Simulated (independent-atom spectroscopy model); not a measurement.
Simulated without chemical shifts from Dirac-Slater cross sections, dipole angular factors and TPP-2M paths; analyser transmission is flat. The TPP-2M gap parameter is set to 0, which shortens the paths if the solid is an insulator. Listed are full shells bound by more than 14 eV, with kinetic energy above 150 eV and area above 1 % of the strongest (a doublet is listed only if both partners pass the cuts on binding and kinetic energy, and then whole if its stronger partner passes 1 %); Auger lines and the 2s levels of N, O and F are left out, and shallow levels are bands in real solids. Conditions: photon energy 1486.7 eV, 54.7° between source and analyser; density 3.535 g/cm³.

Task: Which composition gives this spectrum?

```tsv
binding energy (eV)	relative intensity
52.7	25.2
72.6	48.2
91.3	11.1
117.8	66.6
706.8	100.0
719.9	51.1
844.6	37.9
```

In this model the signal per atom, relative to the largest, is 1.00 for the peak at 706.8, 0.111 for the peak at 117.8.

A. AlFe
B. Al₆Fe
C. Al₁₂Fe₇
D. Al₉Fe₂

Result: B. Assignments: 52.7 Fe 3p, 72.6 Al 2p, 91.3 Fe 3s, 117.8 Al 2s, 706.8 Fe 2p3/2, 719.9 Fe 2p1/2, 844.6 Fe 2s. Intensity over signal per atom gives Fe 100.0/1.00 ≈ 100, Al 66.6/0.111 ≈ 600, in the ratio 1 : 6.
